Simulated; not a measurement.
Consider the following.

CaSn3:
Space group Pm-3m (No. 221); a = b = c = 4.7381 Å, α = β = γ = 90.00°

| atom | site | symmetry | x | y | z |
|---|---|---|---|---|---|
| Ca | 1a | m-3m | 0.0000 | 0.0000 | 0.0000 |
| Sn | 3c | 4/mm.m | 0.0000 | 0.5000 | 0.5000 |

This is the r²SCAN-relaxed structure.

Q: All from r²SCAN in a plane-wave PAW code, unless another level is named. Give the formation energy from the elements (no fitted shifts).

A: -0.36 eV/atom.

Q: What about the density of states at the Fermi level?

A: 0.14 states/eV per atom (mean over ±0.08 eV).

The first step of the workflow began from a Materials Project structure, measured or hypothetical; the Crystallography Open Database files this formula in space group No. 221, but the cells were not matched. Whether it is the stable phase at ambient conditions was not checked. The cell was relaxed with r²SCAN under the symmetry of its start; whether a distortion lowers the energy is not shown. The references are the lowest solids computed at this level, not always the standard phases. Spin–orbit coupling is left out wherever it is not named.

Potentials: the later of the program's two PAW sets.
